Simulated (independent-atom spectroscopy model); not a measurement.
# X-ray reflectivity of ZrN / Au / GaAs

Simulated: specular X-ray reflectivity by Parratt recursion with Névot-Croce roughness and Henke factors; no beam divergence or background; θ is the grazing angle of incidence, not 2θ. Photon energy 17479.3 eV; layers from the top.

| layer | density (g/cm³) | thickness (nm) | roughness of its top (nm) |
| --- | --- | --- | --- |
| ZrN | 6.84 | 35.8 | 0.29 |
| Au | 17.09 | 3.46 | 0.69 |
| GaAs | 5.32 | substrate | 0.54 |

```csv
θ (°),log₁₀ R
0.06,0.00
0.07,-0.01
0.08,-0.01
0.09,-0.01
0.1,-0.01
0.11,-0.01
0.12,-0.01
0.13,-0.02
0.14,-0.02
0.15,-0.03
0.16,-0.08
0.17,-0.54
0.18,-0.25
0.19,-1.09
0.2,-0.42
0.21,-0.46
0.22,-0.99
0.23,-0.84
0.24,-0.62
0.25,-0.76
0.26,-1.23
0.27,-1.12
0.28,-0.89
0.29,-0.96
0.3,-1.33
0.31,-1.55
0.32,-1.25
0.33,-1.17
0.34,-1.37
0.35,-1.81
0.36,-1.80
0.37,-1.52
0.38,-1.51
0.39,-1.77
0.4,-2.26
0.41,-2.13
0.42,-1.85
0.43,-1.86
0.44,-2.18
0.45,-2.79
0.46,-2.55
0.47,-2.22
0.48,-2.24
0.49,-2.59
0.5,-3.51
0.51,-3.07
0.52,-2.64
0.53,-2.65
0.54,-3.03
0.55,-4.46
0.56,-3.56
0.57,-3.08
0.58,-3.10
0.59,-3.50
0.6,-4.13
0.61,-3.64
0.62,-3.42
0.63,-3.57
0.64,-4.03
0.65,-3.87
```

The reflectivity stays below one half from 0.19° on. Away from its ends the grid shows 12 minima deeper than 0.02 in log₁₀ R, and log₁₀ R is -3.9 at 0.65°.
